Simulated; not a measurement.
Here is the system:

CeHg2:
```
CeHg2
1.0
    4.97931     0.00000     0.00000
   -2.48965     4.31221     0.00000
    0.00000     0.00000     3.29331
Ce Hg
1 2
Direct
  0.00000   0.00000   0.00000
  0.33333   0.66667   0.50000
  0.66667   0.33333   0.50000
```
The run is spin-polarised, in the one order tried: ferromagnetic.

This is the PBEsol-relaxed structure.

All from PBEsol (plane waves, PAW), unless another level is named. Predict the Bader charges.

Ce +1.21, Hg -0.61 e.

Space group P6/mmm. The workflow started from an entry of the Crystallography Open Database (COD). Its standing as an ambient phase is unchecked. The PBEsol relaxation kept the symmetry of its start; whether a distortion lowers the energy is not shown. Magnetic state: ferromagnetic, the only order run, not a proven ground state. The cell computed holds one magnetic atom, so no antiferromagnetic order was within reach. Caveat: open 4f shells can settle in a state that is not the lowest. No Hubbard U is applied. Scalar-relativistic: spin–orbit coupling is off unless named, which matters more the heavier the elements.

Potentials: the later of the program's two PAW sets.
